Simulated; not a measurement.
Two inputs for PtSe2

This input was run with an electronic-structure code:

```yaml
crystal:
  lattice:
    - [3.717306548, 0.0, 0.0]
    - [-1.858653274, 3.2192819042, 0.0]
    - [0.0, 0.0, 5.82007402]
  atoms:
    - { symbol: Pt, position: [0.0, 0.0, 0.0] }
    - { symbol: Se, position: [0.6666666667, 0.3333333333, 0.77461184] }
    - { symbol: Se, position: [0.3333333333, 0.6666666667, 0.22538816] }
kpoints:
  mp_grid: { grid: [3, 3, 2] }
scf:
  occupations: { method: fermi_dirac, width: 0.02 }
  n_extra_bands: 8
hamiltonian:
  xc: pbe
  pseudopotentials: { kind: paw, frozen_core: stored }
output:
  forces: true
  stress: true
  populations: true
  efg: {}
```

```sh
dft run input.yaml --threads 1 --pin off --max-ram 3072MiB --backend cpu --events-out ev --progress --plain --runs-dir out
```

It converged. Of its output the block on the nuclei alone is shown, without the SCF iterations, energies, forces and stress (one atom of each set):

```
--- PAW observables at the nuclei: V_zz in 10²¹ V/m², potentials from the cell's mean, atoms counted from 1 ---
  atom   1  Pt V_zz =    +9.372129   η = 0.0000   by run symmetry: allowed
            electrostatic potential = -16111.899465 V   contact ρ = none
  atom   2  Se V_zz =    -3.035457   η = 0.0000   by run symmetry: allowed
            electrostatic potential = -4712.489770 V   contact ρ = none
```

Question: Can these gradients be trusted, and how do they compare with a run on standard settings?

Answer: Not as converged values. Against the standard input the change is `kpoints.mp_grid.grid`: [9, 9, 5] → [3, 3, 2]; `scf.n_extra_bands`: not typed → 8. A site carries the number of its first atom; V_zz in 10²¹ V/m².

```csv
site,atom,V_zz standard,η standard,V_zz here,η here
Pt,1,8.98,0.00,9.37,0.00
Se,2,-7.82,0.00,-3.04,0.00
```

The largest change of V_zz is on Se, from -7.82 to -3.04. In per cent, |V_zz| changes by +4 on Pt, -61 on Se (all sites that start above 0.5). SCF iterations: 7 and 7. In the changed run the k-mesh is coarser than the standard one, so its values aren't converged ones.

On the reference run: Spin–orbit coupling is left out, which by the program's warning shifts gradients at and beside heavy atoms such as Pt by some per cent, and by up to a factor of two.

Run times: of two timed runs behind this (inputs of 3 atoms), the shorter needed 1.1 s of wall time and the longer 6.5 s, on one thread of Intel Xeon Platinum 8375C (Ice Lake). The hosts were shared with other jobs. The program was a development build.
